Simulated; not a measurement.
A starting guess for TaRu:

```yaml
crystal:
  lattice:
    - [3.05300, 0.00000, 0.00000]
    - [0.00000, 3.05300, 0.00000]
    - [0.00000, 0.00000, 3.38900]
  atoms:
    - { symbol: Ru, position: [0.00000, 0.00000, 0.00000] }
    - { symbol: Ta, position: [0.50000, 0.50000, 0.50000] }
```

Question: What pressure does DFT-r²SCAN with PAW potentials find here?

Answer: -1.1 GPa.

Question: Cell and atoms are relaxed under the start's symmetry. What changes?

Answer: The volume shrinks by 0.4 % and the energy changes by 0 meV/atom; space group P4/mmm. Structure at the end of this first relaxation, on a coarse k-mesh:
```yaml
crystal:
  lattice:
    - [3.04251, 0.00000, 0.00000]
    - [0.00000, 3.04251, 0.00000]
    - [0.00000, 0.00000, 3.40001]
  atoms:
    - { symbol: Ru, position: [0.00000, 0.00000, 0.00000] }
    - { symbol: Ta, position: [0.50000, 0.50000, 0.50000] }
```

The workflow started from an entry of the Crystallography Open Database (COD), which files this formula under 2 space groups. Its standing as an ambient phase is unchecked. The r²SCAN relaxation kept the symmetry of its start; its stability against distortions is not shown here. The run is not spin-polarised. Spin–orbit coupling is left out wherever it is not named.

Potentials: the later of the program's two PAW sets.
